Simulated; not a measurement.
A starting guess for Ta2SnN:

```
CELL_PARAMETERS angstrom
      3.11029     0.00000     0.00000
     -1.55514     2.69359     0.00000
      0.00000     0.00000    13.94191
ATOMIC_POSITIONS crystal
  Sn 0.33333 0.66667 0.75000
  Sn 0.66667 0.33333 0.25000
  Ta 0.33333 0.66667 0.08600
  Ta 0.66667 0.33333 0.58600
  Ta 0.66667 0.33333 0.91400
  Ta 0.33333 0.66667 0.41400
  N  0.00000 0.00000 0.00000
  N  0.00000 0.00000 0.50000
```

Q: What pressure and largest force component does plane-wave PAW PBE find here?

A: 12.7 GPa and 0.56 eV/Å.

Q: Cell and atoms are relaxed under the start's symmetry. What changes?

A: The volume grows by 7.8 % and the energy changes by -63 meV/atom; space group P6_3/mmc. Structure at the end of this first relaxation, on a coarse k-mesh:
```
CELL_PARAMETERS angstrom
      3.27810     0.00000     0.00000
     -1.63905     2.83892     0.00000
      0.00000     0.00000    13.53472
ATOMIC_POSITIONS crystal
  Sn 0.33333 0.66667 0.75000
  Sn 0.66667 0.33333 0.25000
  Ta 0.33333 0.66667 0.08028
  Ta 0.66667 0.33333 0.58028
  Ta 0.66667 0.33333 0.91972
  Ta 0.33333 0.66667 0.41972
  N  0.00000 0.00000 0.00000
  N  0.00000 0.00000 0.50000
```

The start of the workflow was typed in or built on a structure type; neither database checked (COD, Materials Project) lists it. Whether it is the stable phase at ambient conditions was not checked. The PBE relaxation kept the symmetry of its start; whether a distortion lowers the energy is not shown. No spin polarisation was allowed. Spin–orbit coupling is left out wherever it is not named.

Potentials: the earlier of the program's two PAW sets.
